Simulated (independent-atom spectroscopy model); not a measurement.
Simulated ion backscattering from a thin film (Rutherford cross sections with L'Ecuyer screening, mean atomic weights, no energy loss or resonances); ideal resolution, and atoms about as light as the ion give no peak. Conditions: 2 MeV ⁴He ions, scattering angle 170°.

Q: Which composition gives this spectrum?

| energy (keV) | relative intensity |
| --- | --- |
| 1504 | 37.5 |
| 1607 | 57.0 |
| 1791 | 100.0 |

In this model the signal per atom, relative to the largest, is 0.188 for the peak at 1504, 0.285 for the peak at 1607, 1.00 for the peak at 1791.

A. NdFeGe₂
B. Nd₂FeGe₄
C. NdFe₂Ge₂
D. Nd₂Fe₂Ge

A: C. Assignments: 1504 Fe, 1607 Ge, 1791 Nd. Intensity over signal per atom gives Fe 37.5/0.188 ≈ 200, Ge 57.0/0.285 ≈ 200, Nd 100.0/1.00 ≈ 100, in the ratio 2 : 2 : 1.
